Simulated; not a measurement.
Property card for Ge$_{2}$Sb$_{2}$Te$_{5}$

Ge2Sb2Te5:
```
CELL_PARAMETERS angstrom
      2.10719     1.21659    17.20736
     -2.10719     1.21659    17.20736
      0.00000    -2.43317    17.20736
ATOMIC_POSITIONS crystal
  Te 0.00000 0.00000 0.00000
  Ge 0.69976 0.69976 0.69976
  Te 0.39876 0.39876 0.39876
  Sb 0.10435 0.10435 0.10435
  Te 0.80456 0.80456 0.80456
  Te 0.19544 0.19544 0.19544
  Sb 0.89565 0.89565 0.89565
  Te 0.60124 0.60124 0.60124
  Ge 0.30024 0.30024 0.30024
```

Space group R-3m (No. 166); conventional cell a = b = 4.214 Å, c = 51.622 Å, α = β = 90.00°, γ = 120.00°.

Method: the unnamed program at the PBE+D3(BJ) level (PAW). Structure relaxed to zero pressure with the same functional. Other levels are named where they apply.

Cell and energy:

```
Property                                                      Result
-----------------------------------------------------  -------------
Volume per atom                                             29.41 Å³
Density                                                   6.44 g/cm³
Formation energy from the elements (no fitted shifts)  -0.11 eV/atom
```

Electronic structure:

```
Quantity                                                                                                                        Result
----------------------------------------  --------------------------------------------------------------------------------------------
Band gap                                                                                                            0.24 eV (indirect)
Valence-band maximum                                                                                                              at Γ
Conduction-band minimum                   off the standard path, at k = (-0.150, -0.070, 0.328) in fractions of the reciprocal vectors
Smallest direct gap on the standard path                                                                                       0.30 eV
Electron effective mass                                                                        0.086, 0.13, 0.57 mₑ (principal values)
Hole effective mass                                                                           0.031, 0.031, 0.24 mₑ (principal values)
```

The start of the workflow was typed in or built on a structure type; neither database checked (COD, Materials Project) lists it. It is not the phase usual at ambient conditions (space group No. 164). The cell was relaxed with PBE+D3(BJ) under the symmetry of its start; whether a distortion lowers the energy is not shown. The references are the lowest solids computed at this level, not always the standard phases. Spin–orbit coupling is left out wherever it is not named.

Potentials: the later of the program's two PAW sets.
